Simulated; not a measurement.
Level of theory: DFT PBE, scalar-relativistic, plane waves, PAW. Cutoff 420 eV, Γ-centred meshes of about 0.25 Å⁻¹ or finer for metals and 0.3 Å⁻¹ for insulators (2π included), Gaussian smearing. No spin polarisation.

A search for Sn5As relaxed 18 candidates briefly (structure types from databases with the species swapped, cells proposed by chemical analogy and random cells on Wyckoff sites, of up to 12 atoms) and refined the best few, then tested the leader with random kicks and phonons.

Formation energies are uncorrected and refer to the elements' standard structures at the same level. The references include grey tin.

Problem. What did the search find?

Solution. Space group P3m1 (No. 156), trigonal, a = 4.732 Å, c = 10.940 Å. Sn on its first site is surrounded by 4 Sn at 2.88–2.91 Å; Sn on its second site is surrounded by 3 As at 2.80 Å and 1 Sn at 2.91 Å; around Sn on its third site lie 1 As at 2.70 Å and 3 Sn at 2.88 Å; around Sn on its fourth site lie 4 Sn at 2.88–2.89 Å; around As lie 4 Sn at 2.70–2.80 Å; 1 more site not described. It came from a cell proposed by chemical analogy (P3m1). The next of the refined candidates lies 14 meV/atom higher, a margin that mesh noise or the functional's error could turn. Its energy over the elements is +0.03 eV/atom, and it has no gap on the mesh. Its phonons show no mode under −5 cm⁻¹ on the q points computed, but dip to 8i cm⁻¹ between them, so its stability is open. With its atoms moved at random it came back. 3 other screened cells within 0.15 eV/atom of the leader went unrefined.

```cif
data_structure
_symmetry_space_group_name_H-M 'P3m1'
_symmetry_Int_Tables_number 156
_cell_length_a 4.7316
_cell_length_b 4.7316
_cell_length_c 10.9402
_cell_angle_alpha 90.000
_cell_angle_beta 90.000
_cell_angle_gamma 120.000
_cell_volume 212.11
loop_
_atom_site_label
_atom_site_type_symbol
_atom_site_symmetry_multiplicity
_atom_site_Wyckoff_symbol
_atom_site_fract_x
_atom_site_fract_y
_atom_site_fract_z
_atom_site_occupancy
Sn1 Sn 1 c 0.66667 0.33333 0.67068 1
Sn2 Sn 1 c 0.66667 0.33333 0.93632 1
Sn3 Sn 1 a 0.00000 0.00000 0.24041 1
Sn4 Sn 1 b 0.33333 0.66667 0.32237 1
Sn5 Sn 1 b 0.33333 0.66667 0.58644 1
As1 As 1 a 0.00000 0.00000 0.99378 1
```

The reference form of As is held partly by dispersion forces, which this level lacks. The runs of the search kept here took about 130 CPU minutes on Intel(R) Xeon(R) Processor @ 2.70GHz, a shared host. Some candidate types were left out of the draw beforehand, so a known form may be missing.
